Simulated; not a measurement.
BaF2 in space group Pnma (No. 62; Ba on 4c, F on 4c, F on 4c) at seven volumes, the unnamed program at the PBEsol level (PAW), shape and atoms relaxed at each. One row is withheld.

```csv
V (Å³/atom),P (GPa),gap on the k-mesh (eV)
15.886,7.02,7.14
16.410,4.25,7.10
16.934,1.92,7.08
17.457,0.00,7.06
17.981,?,?
18.505,-2.63,6.81
19.028,-3.38,6.67
```

Task: Fit the shown pressures and predict the withheld one.

Result: P = (3/2)B₀(x^(7/2) − x^(5/2))[1 + (3/4)(B′ − 4)(x − 1)] with x = (V₀/V)^(2/3). Least squares on the six rows gives V₀ = 17.473 Å³/atom, B₀ = 54.1 GPa, B′ = 6.74. At V = 17.981, x = 0.9811 and P = -1.41 GPa. The run itself gave -1.52 GPa.

Task: Do the same for the gap.

Result: A parabola in y = ln(V/V₀) gives E_g = 7.03 + (-2.7)y + (-17)y² eV; at y = 0.0287 that is 6.94 eV. The run gave 6.96 eV.

The workflow started from a Materials Project entry (that database holds measured and hypothetical structures alike); the Crystallography Open Database copy checked does not list it. It is not the phase usual at ambient conditions (space group No. 225). Symmetry was held in the PBEsol relaxation; whether a distortion lowers the energy is not shown. Scalar-relativistic: spin–orbit coupling is off unless named, which matters more the heavier the elements.

Potentials: the later of the program's two PAW sets.
